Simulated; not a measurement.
With r²SCAN in a plane-wave PAW code, FeS in the tetragonal phase (P4/nmm; Fe on 2a, S on 2c) relaxes to a = 3.563 Å, c = 5.250 Å. Fe has 4 nearest neighbours from 2.15 Å (tetrahedral). Against the elements it lies at -306 meV/atom, with no fitted shifts.

Electronic character: metallic (no gap).

The first step of the workflow began from a Materials Project structure, measured or hypothetical; the Crystallography Open Database files this formula in space group No. 129, but the cells were not matched. Whether it is the stable phase at ambient conditions was not checked. Symmetry was held in the r²SCAN relaxation; whether a distortion lowers the energy is not shown. The run is not spin-polarised. A crystal of weakly bound layers computed without a dispersion correction: the cell and the soft elastic constants depend strongly on that. The references are the lowest solids computed at this level, not always the standard phases.

Potentials: the later of the program's two PAW sets.
